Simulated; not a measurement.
# Kick test of a cell of RbTbSe2

The cell was found from a structure generator's guess, not taken from experiment.

Method: DFT PBE, scalar-relativistic, plane waves, PAW, and for the lanthanide a 4f-in-core norm-conserving potential. Settings: cutoff 690 eV, Γ-centred mesh 6×6×6 on the computed 4-atom cell, Gaussian smearing of 0.02 eV; no spin polarisation.

The cell below (4 atoms, space group R3m (No. 160)) is relaxed within its symmetry.

```
CELL_PARAMETERS angstrom
2.12047 1.22425 8.10538
-2.12047 1.22425 8.10538
0.00000 -2.44850 8.10538
ATOMIC_POSITIONS crystal
Rb 0.42984 0.42984 0.42984
Tb 0.59890 0.59890 0.59890
Se 0.99722 0.99722 0.99722
Se 0.20045 0.20045 0.20045
```

For the test a repeat of it with 8 atoms (edges 4.24, 7.35, 8.47 Å) was strained at random (σ = 1.5 % a component), the atoms were moved at random (σ = 0.10 Å), and all was relaxed again on a coarse 4×2×4 mesh (in the run’s order of axes) with 0.10 eV smearing, with no symmetry imposed.

**Question.** What happens?

**Answer.** It returns, within 1 meV/atom of the unmoved cell on that mesh and with the same symmetry when read at 0.1 Å (Cm at 0.01 Å, so small strains and shifts remain). No instability shows in this cell; modes of other wave vectors, which need another repeat, aren't tested.

The lanthanide is trivalent by construction, without f bands, f moments or other valences.

Wall-clock times, where recorded: PBE single point (8 atoms), 48 s; PBE cell relaxation (4 atoms), 1.8 min. They ran on one thread of Arm Neoverse V1. Launch command: `dft run input.yaml --threads 1 --pin off --max-ram 2816MiB --backend cpu --events-out ev --progress --plain --runs-dir out`. Each time covers all that its run computed. The hosts were shared, and the program was a development build.
